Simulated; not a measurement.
NiGe (CsCl type), relaxed and computed with several functionals (plane waves, PAW).

| functional | a (Å) | ΔH_f (eV/atom) | B₀ by P(V) fit (GPa) |
|---|---|---|---|
| r²SCAN | (withheld) | (withheld) | (withheld) |
| PBE | 2.977 | -0.06 | 132 |
| PBEsol | 2.929 | -0.12 | 154 |

Task: Complete the blanks.

Result: 
- r²SCAN, a (Å): 2.936
- r²SCAN, ΔH_f (eV/atom): 0.04
- r²SCAN, B₀ by P(V) fit (GPa): 151

Constructed cells (a structure type filled with these elements, in neither database checked): NiGe, CsCl type. Began spin-polarised and lost the moments: NiGe, CsCl type with r²SCAN; NiGe, CsCl type with PBE; NiGe, CsCl type with PBEsol. All cells were relaxed under the symmetry of their starts (and spin orders); stability against distortions was not tested throughout. Spin–orbit coupling is left out wherever it is not named.

Potentials: the earlier of the program's two PAW sets. The files were generated under PBE; for other functionals the program regenerates the frozen cores, and for LDA and PBEsol the local potential too.

The program is a plane-wave DFT code.

Formation energies count from the lowest solids of the elements computed at the same level, not from gases.
